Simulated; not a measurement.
# Stress against strain in Li

```xyz
3
Lattice="1.5505 0.8952 7.5883 -1.5505 0.8952 7.5883 0.0000 -1.7904 7.5883" Properties=species:S:1:pos:R:3 pbc="T T T"
Li    0.0000    0.0000    0.0000
Li    0.0000    0.0000    5.0538
Li    0.0000    0.0000   17.7111
```

Atom numbers follow the list: Li1, Li2, Li3.

The structure is an experimental refinement, used without relaxation.

Theory: DFT, LDA, all-electron LAPW, scalar-relativistic.

Sampling and basis: a Γ-centred 12×12×12 k mesh, Fermi–Dirac smearing of 0.08 eV, basis error target 1 meV/atom, no spin polarisation.

The strain is applied along the Cartesian axes of the cell as listed (the other components stay zero). Fractional coordinates are held (clamped ions).

σ is the change of stress from the unstrained cell, whose pressure is -1.31 GPa (positive in compression); in σ tension is positive, so slopes are stress–strain coefficients at that pressure. In a metal the k mesh adds noise.

Only quantities that a quadratic follows smoothly over the whole series are listed; rougher ones are left out.

```
εxx = εyy  σzz (GPa)  σxx (GPa)
  -0.0200      -0.14      -0.61
   0.0000       0.00       0.00
   0.0100       0.05       0.27
   0.0200       0.10       0.52
```

(1) Fit the series and read off the stiffness at zero strain.

(2) One run, at εxx = εyy = -0.0100, is withheld. Predict its row.

## Answers

(1) Least-squares fits y = p0 + p1 x + p2 x² to the rows give σzz (GPa): p1 = 5.96, p2 = -45; σxx (GPa): p1 = 28.2, p2 = -110. So C13 + C23 = 6 GPa and C11 + C12 = 28 GPa, for these axes.

(2) The fits give -0.07, -0.29; the run gave -0.07, -0.29.

Time and hardware: 5 timed runs behind this (inputs of 3 atoms) needed 3.8 to 7.1 s of wall time each (median 3.8 s), on one thread of Arm Neoverse V2 or Intel Xeon 6975P-C (Granite Rapids). Launch command: `dft run input.yaml --threads 1 --pin off --max-ram 4096MiB --backend cpu --events-out ev --progress --plain --runs-dir out`. The hosts were shared with other jobs. The program was a development build.
